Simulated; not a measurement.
### Question
CaI2 (CdI2 type, P-3m1) is relaxed with DFT-r²SCAN with PAW potentials. What lattice parameters of the conventional cell result?

### Answer
a = 4.518 Å, c = 7.250 Å.

### Question
Give the free coordinates with the occupied sites.

### Answer
In one choice of origin and axes:

| atom | site | symmetry | x | y | z |
|---|---|---|---|---|---|
| Ca | 1a | -3m. | 0.0000 | 0.0000 | 0.0000 |
| I | 2d | 3m. | 0.3333 | 0.6667 | 0.2431 |

### Question
Is it a metal or does it have a gap at this level?

### Answer
A gap of 4.15 eV, indirect.

The workflow started from a Materials Project entry (that database holds measured and hypothetical structures alike); the Crystallography Open Database files this formula in space group No. 164, but the cells were not matched. Whether it is the stable phase at ambient conditions was not checked. The r²SCAN relaxation kept the symmetry of its start; its stability against distortions is not shown here. A crystal of weakly bound layers computed without a dispersion correction: the cell and the soft elastic constants depend strongly on that. Spin–orbit coupling is left out wherever it is not named.

Potentials: the later of the program's two PAW sets.
